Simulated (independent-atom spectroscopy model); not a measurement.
Calculated: specular X-ray reflectivity by Parratt recursion with Névot-Croce roughness and Henke factors; no beam divergence or background; θ is the grazing angle of incidence, not 2θ. Photon energy 8047.8 eV (λ = 1.5406 Å).

Problem. A film of Ta lies on MgO (density 3.58 g/cm³, roughness 0.75 nm). What thickness, density and surface roughness give this curve?

| θ (°) | log₁₀ R |
| --- | --- |
| 0.08 | -0.01 |
| 0.11 | -0.02 |
| 0.14 | -0.02 |
| 0.17 | -0.03 |
| 0.2 | -0.03 |
| 0.23 | -0.04 |
| 0.26 | -0.04 |
| 0.29 | -0.05 |
| 0.32 | -0.06 |
| 0.35 | -0.07 |
| 0.38 | -0.08 |
| 0.41 | -0.10 |
| 0.44 | -0.12 |
| 0.47 | -0.17 |
| 0.5 | -0.28 |
| 0.53 | -0.55 |
| 0.56 | -0.81 |
| 0.59 | -1.00 |
| 0.62 | -1.08 |
| 0.65 | -1.51 |
| 0.68 | -1.30 |
| 0.71 | -1.48 |
| 0.74 | -1.94 |
| 0.77 | -1.65 |
| 0.8 | -1.70 |
| 0.83 | -2.20 |
| 0.86 | -2.11 |
| 0.89 | -1.91 |
| 0.92 | -2.16 |
| 0.95 | -2.62 |
| 0.98 | -2.30 |
| 1.01 | -2.21 |
| 1.04 | -2.55 |
| 1.07 | -2.89 |
| 1.1 | -2.54 |
| 1.13 | -2.50 |
| 1.16 | -2.85 |
| 1.19 | -3.13 |
| 1.22 | -2.80 |
| 1.25 | -2.75 |
| 1.28 | -3.08 |
| 1.31 | -3.37 |
| 1.34 | -3.07 |
| 1.37 | -3.00 |
| 1.4 | -3.27 |
| 1.43 | -3.59 |
| 1.46 | -3.34 |
| 1.49 | -3.24 |
| 1.52 | -3.44 |
| 1.55 | -3.78 |
| 1.58 | -3.63 |
| 1.61 | -3.48 |
| 1.64 | -3.61 |
| 1.67 | -3.94 |
| 1.7 | -3.91 |
| 1.73 | -3.73 |
| 1.76 | -3.80 |
| 1.79 | -4.07 |
| 1.82 | -4.16 |
| 1.85 | -3.99 |

Solution. The curve was made with thickness 33.1 nm, density 16.54 g/cm³ and roughness 0.48 nm. In a fit the fringe spacing fixes the thickness, the fringe contrast, and the critical angle where the film's is the higher one, the density, and the decay at high angle the roughness. Three successive clear minima on this grid, from 1.55° to 1.82°, give λ/(2Δsin θ) ≈ 33 nm without a refraction correction.
